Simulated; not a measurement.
Relaxed candidate structures of NiO, calculated with spin polarisation allowed (parallel starting moments):

A. P4₂/mnm (No. 136), tP8, AFLOW prototype AB_tP8_136_g_f (as in BeO); a = 5.529 Å, b = 5.529 Å, c = 2.824 Å, α = 90.00°, β = 90.00°, γ = 90.00°; Ni 4f (0.353, 0.353, 0.000); O 4g (0.196, 0.196, 0.500)

B. R-3m, hexagonal axes (No. 166), hR2; a = b = 2.923 Å, c = 7.087 Å, α = β = 90.00°, γ = 120.00°; close to Fm-3m at 0.1 Å; Ni 3a (0.000, 0.000, 0.000); O 3b (0.000, 0.000, 0.500)

C. P4/nmm, origin choice 1 (No. 129), tP4; a = b = 3.683 Å, c = 2.992 Å, α = β = γ = 90.00°; Ni 2c (0.500, 0.000, 0.130); O 2a (0.000, 0.000, 0.000)

Task: Rank these by energy per atom (lowest first), as PBEsol (plane waves to 420 eV, PAW, scalar-relativistic) gives it.

Result: B (reference, the lowest of the structures calculated here), A (+0.11 eV/atom), C (+0.14 eV/atom)

Task: Which candidates keep a magnetic moment?

Result: A: no moment; B: antiferromagnetic, net 0.00 μB/atom; C: no moment.

Task: Give each candidate's band gap.

Result: No gap: A, C. B: 0.74 eV (no spin-orbit coupling).

6 runs with a doubtful electronic state, a coarser numerical grid, an end not at rest or a source that can't be used are left out. 3 generated cells of layers, chains or molecules, poorly bound without dispersion, are left out. Each run could gain symmetry but not lose that of its start, so entries can be saddle points. Known forms of NiO include space group No. 225. B is that rock-salt form with a slight rhombohedral distortion, which its antiferromagnetic order allows. A and C are hypothetical cells, placed on structure types of other compounds. Each structure is listed in the lowest spin state found for it. Energies are at zero temperature and pressure, without zero-point motion. Spin states reached: non-magnetic, antiferromagnetic; non-magnetic ones ran without spin or lost their moments; spin orders were not searched systematically. Real NiO is an antiferromagnetic insulator. The d or f electrons are treated with no Hubbard U. A magnetic insulating state can be missed without it.
